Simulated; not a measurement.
An unnamed-code run. Input:

Unnamed-code input:
```yaml
crystal:
  lattice:
    - [5.1528628589, 0.0, 0.0]
    - [-2.5764314295, 4.4625101381, 0.0]
    - [0.0, 0.0, 3.8390888656]
  atoms:
    - { symbol: La, position: [0.0, 0.0, 0.0] }
    - { symbol: Ga, position: [0.3333333333, 0.6666666667, 0.0] }
    - { symbol: Ni, position: [0.6666666667, 0.3333333333, 0.0] }
    - { symbol: Ni, position: [0.9934892267, 0.4967446134, 0.5] }
    - { symbol: Ni, position: [0.5032553866, 0.0065107733, 0.5] }
    - { symbol: Ni, position: [0.5032553866, 0.4967446134, 0.5] }
kpoints:
  mp_grid: { grid: [9, 9, 11] }
hamiltonian:
  xc: r2scan
  pseudopotentials: { kind: paw }
scf:
  occupations: { method: gaussian, width: 0.1 }
relax:
  f_tol: 0.01
  max_steps: 60
  cell: { stress_tol: 0.015 }
output: { eigenvalues: true }
```

Output (shortened):

```
Relaxation: its limit of steps is 60 (relax.max_steps)
Pseudopotentials: kind: paw
Pseudopotential: La, paw, valence charge 11
Pseudopotential: Ga, paw, valence charge 13
Pseudopotential: Ni, paw, valence charge 18
Functional definition: r2SCAN
Crystal: 6 atoms, lattice volume = 88.279 Å³
Basis set: ecut = 500 eV, 2233 PW (Γ), exchange–correlation on 160×160×120 points (64 copies of the dense FFT grid, shifted against one another)
Bands: 58, of which v1, the nominal top of the filled ones, is band 48 counted from 1 (47 counted from 0)
Symmetry: 12 space group operations
Space group: P-6m2 (ITA 187), of the structure as read, at distance tolerance 4.5e-5 Å
k-points: 72 of 891 (time reversal used)
PAW frozen core: La, regenerated for the run's functional
PAW frozen core: Ga, regenerated for the run's functional
PAW frozen core: Ni, regenerated for the run's functional
Initial wavefunctions: pseudopotential atomic-orbital guess
Eigensolver: davidson
Functional: x = r2scan, c = r2scan; τ floored in thin density (d = 2e-4 eV/Å³)
all-band conjugate gradients solve this SCF's bands
SCF 1 converged in 14 iterations: F = -33438.351387 eV  dr2 = 5.07e-8
relax step   1: F+E_penalty+E_count = -33438.35138736 eV  Δ(F+E_penalty+E_count) = +0.000e0 eV  max|allowed force component| = 5.470e-4 eV/Å  Δτ_max = 0.0000 Å  P = -0.001 GPa  Ω = 88.279 Å³  (14 SCF iters, dr2 threshold 1.00e-7 eV, accepted)
density extrapolation: transplant  |δρ|_rms = 3.005e-2 e/Å³  SAD shift = 3.497e-3 e/Å³
Crystal: 6 atoms, lattice volume = 88.234 Å³
Basis set: ecut = 500 eV, 2235 PW (Γ), exchange–correlation on 160×160×120 points (64 copies of the dense FFT grid, shifted against one another)
Initial density: handed on by an earlier stage of this run
Initial wavefunctions: those handed on with the density
SCF 2 converged in 7 iterations: F = -33438.351556 eV  dr2 = 4.33e-8
relax step   2: F+E_penalty+E_count = -33438.35155642 eV  Δ(F+E_penalty+E_count) = -1.691e-4 eV  max|allowed force component| = 7.377e-4 eV/Å  Δτ_max = 0.0001 Å  P = +0.050 GPa  Ω = 88.234 Å³  energy of the carried Pulay correction = +3.858e-5 eV  (7 SCF …
density extrapolation: transplant  |δρ|_rms = 3.007e-2 e/Å³  SAD shift = 2.137e-3 e/Å³
Crystal: 6 atoms, lattice volume = 88.266 Å³
SCF 3 converged in 7 iterations: F = -33438.351555 eV  dr2 = 8.80e-9
relax step   3: F+E_penalty+E_count = -33438.35155535 eV  Δ(F+E_penalty+E_count) = +1.079e-6 eV  max|allowed force component| = 8.991e-4 eV/Å  Δτ_max = 0.0000 Å  P = -0.012 GPa  Ω = 88.266 Å³  energy of the carried Pulay correction = +1.197e-5 eV  (7 SCF …
density extrapolation: transplant  |δρ|_rms = 3.008e-2 e/Å³  SAD shift = 4.987e-4 e/Å³
Crystal: 6 atoms, lattice volume = 88.258 Å³
SCF 4 converged in 8 iterations: F = -33438.351563 eV  dr2 = 3.43e-10
relax step   4: F+E_penalty+E_count = -33438.35156281 eV  Δ(F+E_penalty+E_count) = -7.468e-6 eV  max|allowed force component| = 2.844e-4 eV/Å  Δτ_max = 0.0001 Å  P = +0.001 GPa  Ω = 88.258 Å³  energy of the carried Pulay correction = +1.902e-5 eV  (8 SCF …
Crystal: 6 atoms, lattice volume = 88.258 Å³
Initial wavefunctions: pseudopotential atomic-orbital guess (no wavefunctions were taken with the density)
SCF 5 converged in 8 iterations: F = -33438.351543 eV  dr2 = 1.82e-12
relax step   5: F+E_penalty+E_count = -33438.35154264 eV  Δ(F+E_penalty+E_count) = +2.017e-5 eV  max|allowed force component| = 2.866e-4 eV/Å  Δτ_max = 0.0000 Å  P = +0.001 GPa  Ω = 88.258 Å³  stress off target by 1.54e-3 GPa  SCF on the basis re-selected at …
SCF converged after 8 iterations
Free energy (F): -33438.351543 eV
Harris-Foulkes:  -33438.351543 eV  (|F-HF|=0.00e0)
Internal energy: -33438.333017 eV  (E = F + TS)
E sigma→0 (E₀):  -33438.342280 eV
Entropy (-TS):   -0.018526 eV (-3.088 meV/atom)
Fermi energy:    15.593750 eV
--- Per-component energies (eV) ---
  E_band       = -1349.377611
  E_kinetic    = 1446.804587
  E_local      = -19334.391406  (includes V_loc(G=0)·N_el)
  E_nonlocal   = 3087.028999
  E_hartree    = 8418.910399
  E_xc         = -511.891164
  E_vxc        = -691.606211  (∫ρ·V_xc dr)
  E_paw        = -14024.092418  (= ΣΔE_a)
  E_vpaw       = -2741.711413  (= ΣTr[D̂ρ^β])
  E_aug_tail   = 0.000917  (compensation charges beyond the density's cutoff)
  E_vtau       = 46.676001  (kinetic-family band-sum trace: ∫τ·v_τ [+ j·A + Jᵃ·Aᵃ] dr)
  E_ewald      = -12518.918097
  E_core_change = -1.784832  (= ΣΔE_core)
  E_smearing   = -0.018526  (= −TS)
  E_closure    = 0.000000  (closes the sum)
  Σ components = -33438.351543   (vs F -33438.351543, Δ=0.00e0)
--- Forces (eV/Å), atoms counted from 1 ---
  atom   1  La     0.00000000     0.00000000     0.00000000
  atom   2  Ga     0.00000000     0.00000000     0.00000000
  atom   3  Ni     0.00000000     0.00000000     0.00000000
  atom   4  Ni     0.00024822     0.00014331     0.00000000
  atom   5  Ni     0.00000000    -0.00028662     0.00000000
  atom   6  Ni    -0.00024822     0.00014331     0.00000000
  max |Σ_I F_I| component: 1.41e-16 eV/Å
--- Stress (GPa, compression-positive) ---
        0.000713       0.000000       0.000000
        0.000000       0.000713       0.000000
        0.000000       0.000000       0.001535
  P = ⅓ Tr σ = 0.0010 GPa (0.010 kbar)
  The stress holds the Pulay correction. Without it, at fixed plane waves, as pw.x and ABINIT print it: P = -0.1327 GPa
  The stress includes an estimate of the error left by incomplete SCF convergence (largest component 0.0000 GPa).
--- Band table (eV; the first three rows and the last of 72) ---
  k-point 0: bands = ["-90.9734", "-90.9599", "-90.9599", "-90.8546", "-50.0065", "-49.9916", "-49.9376", "-49.9376", "-49.9073", "-49.9073", "-49.8179", "-49.7991", "-49.7991", "-49.7673", "-49.7344", "-49.7344", "-17.6046", "-1.2045", "-1.2045", "-0.6932", …
  k-point 1: bands = ["-90.9733", "-90.9599", "-90.9599", "-90.8548", "-50.0111", "-49.9858", "-49.9390", "-49.9390", "-49.9066", "-49.9066", "-49.8192", "-49.7991", "-49.7991", "-49.7673", "-49.7338", "-49.7338", "-17.6003", "-1.1992", "-1.1992", "-0.7523", …
  k-point 2: bands = ["-90.9729", "-90.9599", "-90.9599", "-90.8552", "-50.0178", "-49.9755", "-49.9423", "-49.9423", "-49.9049", "-49.9049", "-49.8229", "-49.7990", "-49.7990", "-49.7673", "-49.7322", "-49.7322", "-17.5888", "-1.1847", "-1.1847", "-0.9064", …
  k-point 71: bands = ["-90.9672", "-90.9642", "-90.9599", "-90.8566", "-49.9998", "-49.9563", "-49.9515", "-49.9456", "-49.9338", "-49.8924", "-49.8282", "-49.8078", "-49.7898", "-49.7823", "-49.7273", "-49.7270", "-17.5467", "-1.3323", "-1.1814", "-1.1424", …
  band table: 58 of 58 bands, residual norms ≤ 1.0e-3 eV
--- Relaxed structure (4 steps of the walk, 4 accepted, 1 SCFs on fresh bases) ---
  F+E_penalty+E_count = -33438.35154264 eV   max|allowed force component| = 2.866e-4 eV/Å   (the final SCF, on the basis selected at the relaxed cell)
to start a new deck from the relaxed geometry:
  cell:  # Å, volume = 88.2578 Å³
    - [5.148398641084246, 2.884246541020587e-11, 1.4282313586673572e-19]
    - [-2.5741993205671014, 4.458644011973818, 0.0]
    - [1.0640894696127922e-19, 0.0, 3.844839545126604]
  atoms:
    - { symbol: La, position: [-1.233568484234654e-17, -2.4093128531419435e-17, 0.0] }
    - { symbol: Ga, position: [0.33333333333333326, 0.6666666666666666, 0.0] }
    - { symbol: Ni, position: [0.6666666666666667, 0.3333333333333333, 0.0] }
    - { symbol: Ni, position: [0.9935335643047891, 0.49676678215239456, 0.49999999999999994] }
    - { symbol: Ni, position: [0.5032332178476056, 0.006466435695210883, 0.49999999999999994] }
    - { symbol: Ni, position: [0.5032332178476053, 0.4967667821523945, 0.49999999999999994] }
```

Cost: about 5 core-minutes (a rough figure) on shared cores.

The workflow started from a Materials Project entry (that database holds measured and hypothetical structures alike); the Crystallography Open Database copy checked does not list it. With Ga and Ni taken as one species the cell comes close to the higher symmetry P6/mmm, so it may be an ordered model of a mixed-site phase. Whether it is the stable phase at ambient conditions was not checked. The r²SCAN relaxation kept the symmetry of its start; whether a distortion lowers the energy is not shown. No spin polarisation was allowed. Scalar-relativistic: spin–orbit coupling is off unless named, which matters more the heavier the elements.

Potentials: the later of the program's two PAW sets.

The unnamed code is a plane-wave DFT program.
